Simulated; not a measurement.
Input file for the program:

Input:
```yaml
crystal:
  lattice:
    - [3.7530919936, 0.0, 0.0]
    - [-1.8765459968, 3.2502730092, 0.0]
    - [0.0, 0.0, 45.0]
  periodic: [true, true, false]
  atoms:
    - { symbol: As, position: [0.3333333333, 0.6666666667, 0.3974379] }
    - { symbol: Ge, position: [0.6666666667, 0.3333333333, 0.4157531] }
    - { symbol: As, position: [0.6666666667, 0.3333333333, 0.4672709] }
    - { symbol: Hf, position: [0.0, 0.0, 0.5] }
    - { symbol: As, position: [0.3333333333, 0.6666666667, 0.5327291] }
    - { symbol: Ge, position: [0.3333333333, 0.6666666667, 0.5842469] }
    - { symbol: As, position: [0.6666666667, 0.3333333333, 0.6025621] }
kpoints:
  mp_grid: { grid: [12, 12, 1] }
basis: { xc_grid: 2 }
hamiltonian:
  xc: pbe
  pseudopotentials: { kind: paw }
scf:
  occupations: { method: gaussian, width: 0.05 }
relax:
  f_tol: 0.02
  max_steps: 150
  cell: {}
output:
  eigenvalues: true
```

Output (shortened):

```
Pseudopotential: As, paw, valence charge 15
Pseudopotential: Ge, paw, valence charge 14
Pseudopotential: Hf, paw, valence charge 26
Functional definition: PBE
Crystal: 7 atoms, lattice volume = 548.936 Å³
Basis set: ecut = 420 eV, 10747 PW (Γ), exchange–correlation on 54×54×640 points (8 copies of the dense FFT grid, shifted against one another)
Bands: 69, of which v1, the nominal top of the filled ones, is band 57 counted from 1 (56 counted from 0)
Symmetry: 12 space group operations
Space group: P-3m1 (ITA 164), of the structure as read, at distance tolerance 8.2e-5 Å
k-points: 19 of 144
SCF 1 converged in 9 iterations: F = -43736.148086 eV  dr2 = 2.10e-9
relax step   1: F+E_penalty+E_count = -43736.14808579 eV  Δ(F+E_penalty+E_count) = +0.000e0 eV  max|allowed force component| = 2.839e0 eV/Å  Δτ_max = 0.0000 Å  P = +15.097 N/m  Ω = 548.936 Å³  fix = [c, alpha, beta]  reactions: c +0.000 N/m  (9 SCF iters, dr2 …
Crystal: 7 atoms, lattice volume = 561.085 Å³
Basis set: ecut = 420 eV, 10987 PW (Γ), exchange–correlation on 54×54×640 points (8 copies of the dense FFT grid, shifted against one another)
SCF 2 converged in 7 iterations: F = -43737.110597 eV  dr2 = 1.94e-7
relax step   2: F+E_penalty+E_count = -43737.11059717 eV  Δ(F+E_penalty+E_count) = -9.625e-1 eV  max|allowed force component| = 1.129e0 eV/Å  Δτ_max = 0.1945 Å  P = +7.518 N/m  Ω = 561.085 Å³  energy of the carried Pulay correction = -6.808e-4 eV  fix = [c, …
Crystal: 7 atoms, lattice volume = 574.643 Å³
Basis set: ecut = 420 eV, 11191 PW (Γ), exchange–correlation on 54×54×640 points (8 copies of the dense FFT grid, shifted against one another)
SCF 3 converged in 7 iterations: F = -43737.404874 eV  dr2 = 6.91e-7
relax step   3: F+E_penalty+E_count = -43737.40487410 eV  Δ(F+E_penalty+E_count) = -2.943e-1 eV  max|allowed force component| = 5.926e-1 eV/Å  Δτ_max = 0.1947 Å  P = +1.180 N/m  Ω = 574.643 Å³  energy of the carried Pulay correction = -1.423e-3 eV  fix = [c, …
Crystal: 7 atoms, lattice volume = 582.671 Å³
Basis set: ecut = 420 eV, 11503 PW (Γ), exchange–correlation on 54×54×640 points (8 copies of the dense FFT grid, shifted against one another)
SCF 4 converged in 6 iterations: F = -43737.441011 eV  dr2 = 3.52e-7
relax step   4: F+E_penalty+E_count = -43737.44101136 eV  Δ(F+E_penalty+E_count) = -3.614e-2 eV  max|allowed force component| = 1.687e-1 eV/Å  Δτ_max = 0.0455 Å  P = +0.360 N/m  Ω = 582.671 Å³  energy of the carried Pulay correction = -1.854e-3 eV  fix = [c, …
Crystal: 7 atoms, lattice volume = 585.780 Å³
Basis set: ecut = 420 eV, 11575 PW (Γ), exchange–correlation on 54×54×640 points (8 copies of the dense FFT grid, shifted against one another)
SCF 5 converged in 5 iterations: F = -43737.442337 eV  dr2 = 4.33e-7
relax step   5: F+E_penalty+E_count = -43737.44233670 eV  Δ(F+E_penalty+E_count) = -1.325e-3 eV  max|allowed force component| = 8.492e-2 eV/Å  Δτ_max = 0.0235 Å  P = -0.055 N/m  Ω = 585.780 Å³  energy of the carried Pulay correction = -2.020e-3 eV  fix = [c, …
Crystal: 7 atoms, lattice volume = 584.278 Å³
Basis set: ecut = 420 eV, 11539 PW (Γ), exchange–correlation on 54×54×640 points (8 copies of the dense FFT grid, shifted against one another)
SCF 6 converged in 5 iterations: F = -43737.443258 eV  dr2 = 2.09e-8
relax step   6: F+E_penalty+E_count = -43737.44325840 eV  Δ(F+E_penalty+E_count) = -9.217e-4 eV  max|allowed force component| = 3.293e-3 eV/Å  Δτ_max = 0.0102 Å  P = +0.006 N/m  Ω = 584.278 Å³  energy of the carried Pulay correction = -1.940e-3 eV  fix = [c, …
Crystal: 7 atoms, lattice volume = 584.278 Å³
SCF 7 converged in 9 iterations: F = -43737.445322 eV  dr2 = 9.74e-12
relax step   7: F+E_penalty+E_count = -43737.44532169 eV  Δ(F+E_penalty+E_count) = -2.063e-3 eV  max|allowed force component| = 3.183e-3 eV/Å  Δτ_max = 0.0000 Å  P = +0.018 N/m  Ω = 584.278 Å³  fix = [c, alpha, beta]  reactions: c +0.000 N/m  stress off …
SCF converged after 9 iterations
Free energy (F): -43737.445322 eV
Harris-Foulkes:  -43737.445322 eV  (|F-HF|=6.98e-10)
Internal energy: -43737.442521 eV  (E = F + TS)
E sigma→0 (E₀):  -43737.443921 eV
Entropy (-TS):   -0.002801 eV (-0.400 meV/atom)
Fermi energy:    -4.511709 eV
--- Per-component energies (eV) ---
  E_band       = -3091.551521
  E_kinetic    = 1053.616128
  E_local      = -687720.783052  (includes V_loc(G=0)·N_el)
  E_nonlocal   = -3090.224775
  E_hartree    = 342823.432928
  E_xc         = -765.687340
  E_vxc        = -709.191023  (∫ρ·V_xc dr)
  E_paw        = -18306.799928  (= ΣΔE_a)
  E_vpaw       = 1728.165134  (= ΣTr[D̂ρ^β])
  E_aug_tail   = 0.000677  (compensation charges beyond the density's cutoff)
  E_ewald      = 322269.002841
  E_smearing   = -0.002801  (= −TS)
  E_closure    = 0.000000  (closes the sum)
  Σ components = -43737.445322   (vs F -43737.445322, Δ=0.00e0)
--- Forces (eV/Å), atoms counted from 1 ---
  atom   1  As     0.00000000     0.00000000    -0.00185030
  atom   2  Ge     0.00000000     0.00000000     0.00318301
  atom   3  As     0.00000000     0.00000000    -0.00243464
  atom   4  Hf     0.00000000     0.00000000     0.00000000
  atom   5  As     0.00000000     0.00000000     0.00243464
  atom   6  Ge     0.00000000     0.00000000    -0.00318301
  atom   7  As     0.00000000     0.00000000     0.00185030
  max |Σ_I F_I| component: 4.77e-18 eV/Å
--- 2D stress c σ (N/m, compression-positive) ---
        0.017863       0.000000       0.000000
        0.000000       0.017863       0.000000
        0.000000       0.000000       0.000000
  P = ½ c Tr σ = 0.0179 N/m
--- Band table (eV; the first three rows and the last of 19) ---
  k-point 0: bands = ["-66.9492", "-40.3110", "-40.3110", "-40.3110", "-40.3110", "-40.2609", "-40.2609", "-40.2609", "-40.2609", "-40.2442", "-40.2442", "-39.5910", "-39.5907", "-39.5661", "-39.5661", "-39.5638", "-39.5638", "-39.4859", "-39.4859", …
  k-point 1: bands = ["-66.9490", "-40.3110", "-40.3110", "-40.3109", "-40.3109", "-40.2610", "-40.2610", "-40.2610", "-40.2610", "-40.2441", "-40.2441", "-39.5909", "-39.5906", "-39.5664", "-39.5662", "-39.5637", "-39.5636", "-39.4857", "-39.4856", …
  k-point 2: bands = ["-66.9486", "-40.3110", "-40.3110", "-40.3105", "-40.3105", "-40.2611", "-40.2611", "-40.2610", "-40.2610", "-40.2439", "-40.2439", "-39.5906", "-39.5904", "-39.5671", "-39.5664", "-39.5636", "-39.5632", "-39.4852", "-39.4850", …
  k-point 18: bands = ["-66.9465", "-40.3099", "-40.3099", "-40.3096", "-40.3096", "-40.2614", "-40.2614", "-40.2613", "-40.2613", "-40.2429", "-40.2429", "-39.5895", "-39.5895", "-39.5666", "-39.5666", "-39.5654", "-39.5638", "-39.4844", "-39.4823", …
  ° read free of the cell's end (the report's vacuum.weakly_bound_levels)
--- Relaxed structure (6 steps of the walk, 6 accepted, 1 SCFs on fresh bases) ---
  F+E_penalty+E_count = -43737.44532169 eV   max|allowed force component| = 3.183e-3 eV/Å   (the final SCF, on the basis selected at the relaxed cell)
  cell:  # Å, volume = 584.2785 Å³
    - [3.872026979782559, 0.0, 7.809858659698479e-127]
    - [-1.9360134898912795, 3.3532737286304313, -1.6932567579943612e-126]
    - [9.364109387289305e-126, -1.8036753207963862e-125, 45.0]
  atoms:
    - { symbol: As, position: [0.3333333333333333, 0.6666666666666666, 0.3880729263997476] }
    - { symbol: Ge, position: [0.6666666666666666, 0.3333333333333333, 0.4126290283699584] }
    - { symbol: As, position: [0.6666666666666666, 0.3333333333333333, 0.46653525157387393] }
    - { symbol: Hf, position: [0.0, 0.0, 0.5] }
    - { symbol: As, position: [0.3333333333333333, 0.6666666666666666, 0.533464748426126] }
    - { symbol: Ge, position: [0.3333333333333333, 0.6666666666666666, 0.5873709716300417] }
    - { symbol: As, position: [0.6666666666666666, 0.3333333333333333, 0.6119270736002524] }
```

Cost: around 7 core-minutes (rough) on shared cores.

The layer was typed in or built on a layer type; whether it exists free-standing was not checked. Symmetry was held in the PBE relaxation; whether a distortion lowers the energy is not shown. No spin polarisation was allowed. Spin–orbit coupling is left out wherever it is not named.

Potentials: the later of the program's two PAW sets.

The program is a plane-wave DFT code.
